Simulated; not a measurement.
**Ti2Ge6Mo and its competing phases**

Theory: DFT PBE, scalar-relativistic, plane waves, PAW. All cells share a 420 eV cutoff and Γ-centred k meshes spaced at most about 0.3 Å⁻¹ (about 0.25 or finer for metals, 2π included). No spin polarisation.

The zero of energy is the elements' standard structures at the same level; no fitted shifts are applied.

These are static total energies at zero pressure.

The competitors are the elements and 12 reference phases of this chemical system (from databases or known types, among them Ge2Mo, Ge3Mo5, GeMo3, Ti3Ge, Ti5Ge3, Ti5Ge4, Ti6Ge5, TiGe), relaxed at the same level; other known phases may be missing.

The candidate was reached from: Ti/Mo ordered on a cell of Ge2Mo.

Space group Fmmm (No. 69). a = 4.743 Å, b = 8.485 Å, c = 14.285 Å, α = 90.00°, β = 90.00°, γ = 90.00°
```csv
atom,site,symmetry,x,y,z
Ti,8i,mm2,0.0000,0.0000,0.6697
Ge,16m,m..,0.5000,0.8377,0.6642
Ge,8h,m2m,0.5000,0.8379,0.0000
Mo,4a,mmm,0.0000,0.0000,0.0000
```

The lowest competing mixture at this composition:

| phase | space group | source | share of atoms | ΔE_f (eV/atom) |
| --- | --- | --- | --- | --- |
| Ge2Mo | Pnma (No. 62) | Materials Project | 0.3333 | -0.162 |
| TiGe2 | Fddd (No. 70) | COD | 0.6667 | -0.424 |

Question: What are the hull's energy here, the candidate's formation energy and its margin?

Answer: The hull lies at -0.337 eV/atom, the weighted sum of the last column. The candidate has -0.247 eV/atom, which is 90 meV/atom above it (89 meV/atom from unrounded values). The candidate matches no cell in the subsets of the Crystallography Open Database and the Materials Project at hand. It is metastable at best. Whether it is a true minimum wasn't tested by phonons.
